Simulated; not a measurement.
# How far is this GaS3 from the hull?

The calculation used DFT PBE, scalar-relativistic, plane waves, PAW. Settings: cutoff 420 eV, Γ-centred meshes spaced at most about 0.3 Å⁻¹, and about 0.25 Å⁻¹ or finer for metals (2π included), Gaussian smearing. No spin polarisation.

Energies over the elements count from the elements' standard structures at the same level, with no fitted energy shifts.

These are static total energies at zero pressure. No dispersion correction is applied, so the spacing and binding between layers, chains or molecules are poorly described (GaS3 P6/mmm). In GaS3 P6/mmm an odd number of electrons in the primitive cell allows no gap without spin; a larger cell or a magnetic state could open one. The reference form of S is held partly by dispersion forces, which this level lacks.

The competitors are the elements and 2 reference phases of this chemical system (from databases or known types: Ga2S3, GaS), relaxed at the same level; other known phases may be missing.

The candidate was reached from: random cell.

```
Ga S
1.0
     5.19556    0.00000    0.00000
    -2.59778    4.49949    0.00000
     0.00000    0.00000    5.46152
Ga S
1 3
Direct
  0.00000 0.00000 0.00000
  0.50000 0.00000 0.00000
  0.00000 0.50000 0.00000
  0.50000 0.50000 0.00000
```

The lowest competing mixture at this composition:

```json
{"phase": "S", "space group": "-", "source": "element", "share of atoms": "0.3750", "ΔE_f (eV/atom)": "-0.0011"}
{"phase": "Ga2S3", "space group": "Cc (No. 9)", "source": "COD", "share of atoms": "0.6250", "ΔE_f (eV/atom)": "-0.671"}
```

The lowest database cell of S (-0.0011) lies slightly below the reference, hence the non-zero entry.

Q: What are the hull's energy here, the candidate's formation energy and its margin?

A: The hull lies at -0.420 eV/atom, the weighted sum of the last column. The candidate has 0.552 eV/atom, which is 0.97 eV/atom above it. The candidate matches no cell in the subsets of the Crystallography Open Database and the Materials Project at hand. A phase this far over the hull is unlikely to be made.
